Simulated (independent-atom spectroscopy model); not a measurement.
Model calculation of the angle-resolved photoelectron peak ratio of a uniform film on a substrate, with effective attenuation lengths from TPP-2M inelastic mean free paths (nominal band gaps) corrected for elastic scattering by the single-scattering albedo, Dirac-Hartree-Slater cross sections, magic-angle geometry in the dipole approximation. Angles are from the surface normal. Film C (2.07 g/cm³) on Al₂O₃ (3.95 g/cm³), photon energy 1486.7 eV, peaks C 1s (film) and O 1s (substrate).

Attenuation lengths: 2.89 nm for the film peak in the film, 2.38 nm for the substrate peak in the film and 2.06 nm in the substrate.

Task: The model is R = R∞·[1 − exp(−d/(L_f cos θ))]/exp(−d/(L_s cos θ)), with L_f and L_s the lengths of the film and substrate peaks in the film, and R∞ = 0.7088 the ratio of the two bulk signals. How thick is the film?

| emission angle (°) | film/substrate ratio |
| --- | --- |
| 0 | 0.145 |
| 10 | 0.148 |
| 20 | 0.156 |
| 30 | 0.171 |
| 40 | 0.197 |
| 45 | 0.217 |
| 50 | 0.243 |
| 55 | 0.279 |

Result: d = 0.52 nm. At normal emission 1 − exp(−d/L_f) = 0.165 and exp(−d/L_s) = 0.804, which gives R ≈ 0.145.
